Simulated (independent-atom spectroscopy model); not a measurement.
Simulated: specular X-ray reflectivity by Parratt recursion with Névot-Croce roughness and Henke factors; no beam divergence or background; θ is the grazing angle of incidence, not 2θ. Photon energy 6930.3 eV (λ = 1.7890 Å).

Q: A film of SiO₂ lies on Si (density 2.33 g/cm³, roughness 0.21 nm). What thickness, density and surface roughness give this curve?

(θ (°), log₁₀ R): (0.100, -0.01), (0.150, -0.01), (0.200, -0.02), (0.250, -0.10), (0.300, -1.48), (0.350, -1.54), (0.400, -1.74), (0.450, -2.07), (0.500, -2.45), (0.550, -2.71), (0.600, -2.74), (0.650, -2.77), (0.700, -2.88), (0.750, -3.10), (0.800, -3.36), (0.850, -3.52), (0.900, -3.50), (0.950, -3.48), (1.000, -3.55), (1.050, -3.71), (1.100, -3.93), (1.150, -4.08), (1.200, -4.06), (1.250, -4.01), (1.300, -4.03), (1.350, -4.15), (1.400, -4.34), (1.450, -4.50), (1.500, -4.51), (1.550, -4.44), (1.600, -4.42), (1.650, -4.50), (1.700, -4.67), (1.750, -4.84), (1.800, -4.89), (1.850, -4.81), (1.900, -4.77), (1.950, -4.81), (2.000, -4.94), (2.050, -5.12), (2.100, -5.21), (2.150, -5.15), (2.200, -5.08), (2.250, -5.08), (2.300, -5.18), (2.350, -5.35), (2.400, -5.48), (2.450, -5.46), (2.500, -5.37), (2.550, -5.34)

A: The curve was made with thickness 16.1 nm, density 2.03 g/cm³ and roughness 0.2 nm. In a fit the fringe spacing fixes the thickness, the fringe contrast the density (the film is lighter than the substrate, whose critical angle can dominate), and the decay at high angle the roughness. Three successive clear minima on this grid, from 1.8° to 2.4°, give λ/(2Δsin θ) ≈ 17 nm without a refraction correction.
